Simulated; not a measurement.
## Formation energy of RaS in the WC-type structure

The computed numbers are results of PBEsol, scalar-relativistic (no spin polarisation) in a plane-wave PAW code at 600 eV, 6×6×6 k-mesh, Gaussian smearing of 0.05 eV. The datasets are the program's generated set soft_2.

This is a trial structure: the heavier alkaline earths' oxides and chalcogenides take the rock-salt structure.

The structure is hexagonal, space group P-6m2 (No. 187). Conventional cell: a = 4.414 Å, b = 4.414 Å, c = 4.027 Å, α = 90.00°, β = 90.00°, γ = 120.00°. Around Ra (site symmetry -6m2) lie 6 S at 3.25 Å. S (site symmetry -6m2) is surrounded by 6 Ra at 3.25 Å. (Shells end 15 % past the nearest neighbour.)

The elements were computed in their standard states with the same datasets, cutoff and functional (metals past bismuth relaxed, though not below 94.5 % of their measured volumes, the rest of the way estimated from pressure and bulk modulus). Total energies depend on the potentials used, so only differences within one code and one set of settings carry meaning.

Energy of the relaxed cell (2 atoms, smearing extrapolated to zero): -16074.006 eV. Elements, in eV/atom: Ra -15185.392, S -884.892.

Problem. What is the formation energy?

Solution. [-16074.006 − (1 × -15185.392 + 1 × -884.892)] / 2 = -1.86 eV/atom, or -180 kJ per mole of atoms.

The value is for 0 K, without zero-point energy. Uncorrected semilocal values for oxides, chalcogenides and halides often miss by tenths of an eV an atom. A negative value shows stability against the elements alone, not against other compounds or structures.

Formal charges Ra²⁺, S²⁻ balance and leave closed shells on every ion, so a band insulator is expected, and the gap is 1.89 eV.

Kohn–Sham gaps of semilocal functionals lie under measured ones, often by a third or more. Scalar-relativistic only: spin–orbit splittings of the heavy atoms' levels are missing.

Wall time of the runs with 2 atoms in the input, where recorded: PBEsol fixed-volume relaxation (4 runs), 3 to 4.4 s each; PBEsol single point, 7.8 s. They ran on 4 threads of Arm Neoverse V2. Launch command: `dft run input.yaml --threads 4 --pin off --max-ram 4096MiB --backend cpu --events-out ev --progress --plain --runs-dir out`. This isn't a like-for-like benchmark. The hosts were shared, so the times are rough. The program was a development build.
